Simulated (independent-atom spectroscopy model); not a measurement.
## X-ray reflectivity of CoSi₂ / BN / Ti / MgO / GaN

Calculated: specular X-ray reflectivity by Parratt recursion with Névot-Croce roughness and Henke factors; no beam divergence or background; θ is the grazing angle of incidence, not 2θ. Photon energy 10000 eV; layers from the top.

```
layer  density (g/cm³)  thickness (nm)  roughness of its top (nm)
CoSi₂             4.29            21.2                       0.58
   BN             1.81            17.8                       0.35
   Ti             3.95            10.3                       0.17
  MgO              3.3            23.9                       0.34
  GaN             6.15       substrate                       0.98
```

```csv
θ (°),log₁₀ R
0.06,-0.01
0.07,-0.01
0.08,-0.02
0.09,-0.02
0.1,-0.02
0.11,-0.02
0.12,-0.03
0.13,-0.03
0.14,-0.03
0.15,-0.04
0.16,-0.04
0.17,-0.05
0.18,-0.06
0.19,-0.14
0.2,-0.07
0.21,-0.08
0.22,-0.11
0.23,-0.13
0.24,-0.22
0.25,-1.14
0.26,-0.29
0.27,-1.30
0.28,-0.87
0.29,-0.96
0.3,-2.16
0.31,-1.26
0.32,-0.97
0.33,-1.08
0.34,-1.24
0.35,-1.15
0.36,-1.18
0.37,-1.54
0.38,-2.67
0.39,-2.34
0.4,-1.99
0.41,-2.29
0.42,-2.74
0.43,-2.17
0.44,-2.03
0.45,-2.32
```

The reflectivity stays below one half from 0.27° on. Away from its ends the grid shows 7 minima deeper than 0.02 in log₁₀ R, and log₁₀ R is -2.3 at 0.45°.
